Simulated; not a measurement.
Consider the following.

In$_{3}$GaSbAs$_{3}$:
```xyz
8
Lattice="4.2942 0.0000 0.0000 0.0000 4.3126 0.0000 0.0000 0.0000 12.2182" Properties=species:S:1:pos:R:3 pbc="T T T"
In     0.0000     0.0000    12.1653
As     0.0000     2.1563    10.6487
In     2.1471     2.1563     9.1171
As     2.1471     0.0000     7.6012
In     0.0000     0.0000     6.0734
As     0.0000     2.1563     4.5436
Ga     2.1471     2.1563     3.2185
Sb     2.1471     0.0000     1.7051
```

This is the PBEsol-relaxed structure.

All from PBEsol (plane waves, PAW), unless another level is named. Predict the electronic character.

no gap, with almost no states at the Fermi level (zero-gap or semimetallic).

Give the formation energy from the elements (no fitted shifts).

-0.17 eV/atom.

Space group Pmm2. The start of the workflow was typed in or built on a structure type; neither database checked (COD, Materials Project) lists it. Whether it is the stable phase at ambient conditions was not checked. The cell was relaxed with PBEsol under the symmetry of its start; whether a distortion lowers the energy is not shown. The references are the lowest solids computed at this level, not always the standard phases. Scalar-relativistic: spin–orbit coupling is off unless named, which matters more the heavier the elements.

Potentials: the earlier of the program's two PAW sets. The files were generated under PBE; for other functionals the program regenerates the frozen cores, and for LDA and PBEsol the local potential too.
